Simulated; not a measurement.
# ZrB, a known structure type with other elements, at an estimated volume

```yaml
crystal:
  lattice:
    - [0.00000, 2.33929, 2.33929]
    - [2.33929, 0.00000, 2.33929]
    - [2.33929, 2.33929, 0.00000]
  atoms:
    - { symbol: Zr, position: [0.00000, 0.00000, 0.00000] }
    - { symbol: B, position: [0.50000, 0.50000, 0.50000] }
```

The numbers come from plane-wave PAW DFT: r2SCAN, no spin polarisation, 500 eV, 12×12×12 Γ-centred k points, fermi-dirac occupations (width 0.1 eV). Nothing was relaxed.

**Contacts.** Zr–B at 2.34 Å: least valence density 0.44 e/Å³ and ELF 0.39 there. These are pseudo-fields; inside the PAW spheres they differ from the all-electron ones.
**Stress.** The pressure is 31.5 GPa (compression positive), so with the atoms held at these fractions the cell would first expand.
**Formation energy.** -0.27 eV an atom against the elements' usual phases (free molecules for gases, crystals otherwise, with no correction for O₂ or N₂), so it is bound against them; other compounds may still compete. Relaxing would lower it.
**Electronic structure.** It is a metal, with about 1 states/eV a cell as the mean within 0.25 eV of the Fermi level, mostly Zr d (54 %) and B p (42 %).

Origin: a known structure type with other elements, at an estimated volume, so it need not be a known compound. Caveats: atoms or cell far from equilibrium.

Time and hardware: the run behind this (2 atoms in its input) took 15 s on one thread (processor not recorded). The program was a development build.
